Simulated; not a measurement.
The cell below belongs to a search over invented structures; it isn't taken from experiment.

Input and command of a plane-wave DFT calculation:

```yaml
crystal:
  lattice:
    - [-0.0458448304, -0.0632910682, 4.2272727672]
    - [5.5114107525, 0.0178557635, -0.0603936795]
    - [-2.7402418314, 4.7657487331, -0.0420093081]
  atoms:
    - { symbol: Si, position: [0.2217419973, 0.3915631924, 0.7320388827] }
    - { symbol: Si, position: [0.743861318, 0.612372684, 0.3097722556] }
    - { symbol: Ru, position: [0.2699605641, 0.4022335005, 0.2865695106] }
    - { symbol: Ru, position: [0.7121319077, 0.0756424369, 0.2734841074] }
    - { symbol: Ru, position: [0.2677247968, 0.7674624174, 0.1082792724] }
    - { symbol: Ru, position: [0.7151598404, 0.6231213427, 0.7270005276] }
    - { symbol: Ru, position: [0.3066570131, 0.8940582055, 0.6266267527] }
    - { symbol: Ru, position: [0.7627625627, 0.2335462204, 0.936228691] }
basis:
  ecutwfc: 420
kpoints:
  mp_grid: { grid: [6, 6, 6] }
hamiltonian:
  xc: pbe
scf:
  occupations: { method: gaussian, width: 0.2 }
  lower_state_search: "off"
output:
  forces: true
  stress: true
  eigenvalues: true
relax:
  adjacent_minimum: "off"
  f_tol: 0.025
  max_steps: 60
  cell: { stress_tol: 0.25 }
```

```bash
dft run input.yaml --threads 1 --pin off --max-ram 2560MiB --backend cpu --events-out ev --progress --plain --runs-dir out
```

Processor: AMD EPYC 9R45 96-Core Processor (Zen 5), 1 thread, on a host shared with other jobs.

Task: How long does it run, and how much memory does it take?

Result: About 4.2 min, peak memory 0.85 GiB. It solves 63 bands at 112 k points (after reduction by symmetry) with about 2115 plane waves (on the last cell), in 65 SCF iterations over 10 ionic steps.
